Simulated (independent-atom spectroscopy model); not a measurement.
# X-ray reflectivity of Ti / ZnSe / Co / SiC

Simulated: specular X-ray reflectivity by Parratt recursion with Névot-Croce roughness and Henke factors; no beam divergence or background; θ is the grazing angle of incidence, not 2θ. Photon energy 8047.8 eV; layers from the top.

```csv
layer,density (g/cm³),thickness (nm),roughness of its top (nm)
Ti,4.26,4.22,0.59
ZnSe,5.03,7.73,0.7
Co,8.05,4.72,0.79
SiC,3.21,substrate,0.75
```

```
θ (°)  log₁₀ R
  0.1    -0.02
 0.15    -0.04
  0.2    -0.06
 0.25    -0.09
  0.3    -0.21
 0.35    -0.63
  0.4    -1.88
 0.45    -1.27
  0.5    -1.24
 0.55    -1.58
  0.6    -2.35
 0.65    -2.81
  0.7    -2.31
 0.75    -2.28
  0.8    -2.58
 0.85    -3.24
  0.9    -3.83
 0.95    -3.41
    1    -3.41
 1.05    -3.80
  1.1    -4.21
 1.15    -3.79
  1.2    -3.60
 1.25    -3.69
  1.3    -4.12
 1.35    -5.50
  1.4    -4.76
 1.45    -4.24
  1.5    -4.20
 1.55    -4.44
  1.6    -5.05
 1.65    -5.99
  1.7    -5.22
 1.75    -5.01
  1.8    -5.13
 1.85    -5.45
  1.9    -5.66
 1.95    -5.55
    2    -5.53
 2.05    -5.74
  2.1    -6.18
 2.15    -6.42
  2.2    -6.12
 2.25    -6.00
  2.3    -6.12
 2.35    -6.48
  2.4    -7.02
 2.45    -7.03
  2.5    -6.79
 2.55    -6.78
```

The reflectivity stays below one half from 0.35° on. Away from its ends the grid shows 9 minima deeper than 0.02 in log₁₀ R, and log₁₀ R is -6.8 at 2.55°.
